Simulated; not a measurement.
An input:

Input:
```yaml
crystal:
  lattice:
    - [1.9060021895, 1.1004308772, 3.5958818546]
    - [-1.9060021895, 1.1004308772, 3.5958818546]
    - [0.0, -2.2008617543, 3.5958818546]
  atoms:
    - { symbol: As, position: [0.2263782226, 0.2263782226, 0.2263782226] }
    - { symbol: As, position: [0.7736217774, 0.7736217774, 0.7736217774] }
kpoints:
  mp_grid: { grid: [13, 13, 13] }
  band_path:
    path:
      - [[0.0, 0.0, 0.0], [0.5, 0.5, 0.5], [0.7708990044, 0.2291009956, 0.5]]  # Γ-T-H_2
      - [[0.5, -0.2291009956, 0.2291009956], [0.5, 0.0, 0.0], [0.0, 0.0, 0.0], [0.3645504978, -0.3645504978, 0.0]]  # H_0-L-Γ-S_0
      - [[0.6354495022, 0.0, 0.3645504978], [0.5, 0.0, 0.5], [0.0, 0.0, 0.0]]  # S_2-F-Γ
    npoints: 16
basis: { xc_grid: 2 }
hamiltonian:
  xc: pbe
  pseudopotentials: { kind: paw }
scf:
  n_extra_bands: 8
  convergence: { dr2_threshold: 0.0000000001 }
  occupations: { method: gaussian, width: 0.05 }
checkpoint: { write: metal.run }
output:
  forces: true
  stress: true
  eigenvalues: true
  cutoff_correction: 700 eV
  dos:
    e_range: [-15.0, 12.0]
    de: 0.05
    nscf_kmesh: { grid: [20, 20, 20] }
    projected: { site_lists: { cell: [As] } }
```

Problem. How many symmetry operations and irreducible k-points will the run report?

Solution. 12 operations, 231 of 2197 k-points.

Problem. With a cutoff of 420 eV, how many plane waves at Γ?

Solution. 901.

It took very roughly 50 core-seconds on shared server cores.

Space group R-3m (A7 (α-As type)). Symmetry was held in the PBE relaxation.

Potentials: the later of the program's two PAW sets.

The program is a plane-wave DFT code.
